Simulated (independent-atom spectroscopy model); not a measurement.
**NaPrSe₂O₈: X-ray fluorescence**

Material: NaPrSe₂O₈, density 4.193 g/cm³ (from a DFT-relaxed cell). Calculated with the Sherman equation for a thick sample under monochromatic light: primary fluorescence only, ideal detector. Only a fixed set of main lines is modelled (Kα, Kβ; from Sc Lℓ, Lη, Lα, Lβ1-4,6,15, Lγ1-3; from Gd Mα and Mβ, which are rough), and Siegbahn partners within 80 eV are merged at their weighted mean. Lines under 1 keV or 0.3 % are left out.

Conditions: 15 keV photons, incidence 30°, take-off 60° from the surface.

```tsv
energy (keV)	assignment	relative intensity	depth (μm)
5.031	Pr Lα1,2	3.3	6.6
5.489	Pr Lβ1	2.2	7.6
5.497	Pr Lβ4	0.41	7.6
5.593	Pr Lβ3	0.64	7.8
5.851	Pr Lβ2,15	0.70	8.4
6.327	Pr Lγ1	0.33	6.7
11.208	Se Kα1,2	100.0	12
12.494	Se Kβ1,3	16.6	13
12.652	Se Kβ2	0.92	14
```

The depth is the 1/e sampling depth of each line in this geometry.

No peak is listed for Na, O: its lines are not excited, lie outside the range or fall under the cut.
